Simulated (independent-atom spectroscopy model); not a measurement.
Calculated: specular X-ray reflectivity by Parratt recursion with Névot-Croce roughness and Henke factors; no beam divergence or background; θ is the grazing angle of incidence, not 2θ. Photon energy 8047.8 eV (λ = 1.5406 Å).

Question: A film of InP lies on GaN (density 6.15 g/cm³, roughness 0.21 nm). What thickness, density and surface roughness give this curve?

| θ (°) | log₁₀ R |
| --- | --- |
| 0.1 | -0.03 |
| 0.15 | -0.04 |
| 0.2 | -0.07 |
| 0.25 | -0.11 |
| 0.3 | -0.21 |
| 0.35 | -2.68 |
| 0.4 | -1.57 |
| 0.45 | -1.53 |
| 0.5 | -1.69 |
| 0.55 | -1.96 |
| 0.6 | -2.35 |
| 0.65 | -2.87 |
| 0.7 | -3.26 |
| 0.75 | -3.07 |
| 0.8 | -2.88 |
| 0.85 | -2.83 |
| 0.9 | -2.89 |
| 0.95 | -3.05 |
| 1 | -3.33 |
| 1.05 | -3.72 |
| 1.1 | -4.08 |
| 1.15 | -3.96 |
| 1.2 | -3.72 |
| 1.25 | -3.60 |
| 1.3 | -3.59 |
| 1.35 | -3.69 |
| 1.4 | -3.88 |
| 1.45 | -4.20 |
| 1.5 | -4.59 |
| 1.55 | -4.67 |
| 1.6 | -4.41 |
| 1.65 | -4.22 |
| 1.7 | -4.14 |
| 1.75 | -4.17 |
| 1.8 | -4.30 |
| 1.85 | -4.53 |
| 1.9 | -4.88 |
| 1.95 | -5.19 |
| 2 | -5.04 |
| 2.05 | -4.78 |
| 2.1 | -4.64 |
| 2.15 | -4.60 |
| 2.2 | -4.66 |
| 2.25 | -4.82 |
| 2.3 | -5.10 |
| 2.35 | -5.47 |
| 2.4 | -5.60 |
| 2.45 | -5.34 |
| 2.5 | -5.12 |
| 2.55 | -5.01 |
| 2.6 | -5.01 |
| 2.65 | -5.10 |
| 2.7 | -5.30 |
| 2.75 | -5.62 |
| 2.8 | -5.96 |
| 2.85 | -5.89 |
| 2.9 | -5.61 |
| 2.95 | -5.43 |
| 3 | -5.36 |
| 3.05 | -5.39 |

Answer: The curve was made with thickness 10.2 nm, density 4.26 g/cm³ and roughness 0.21 nm. In a fit the fringe spacing fixes the thickness, the fringe contrast the density (the film is lighter than the substrate, whose critical angle can dominate), and the decay at high angle the roughness. Three successive clear minima on this grid, from 1.95° to 2.8°, give λ/(2Δsin θ) ≈ 10 nm without a refraction correction.
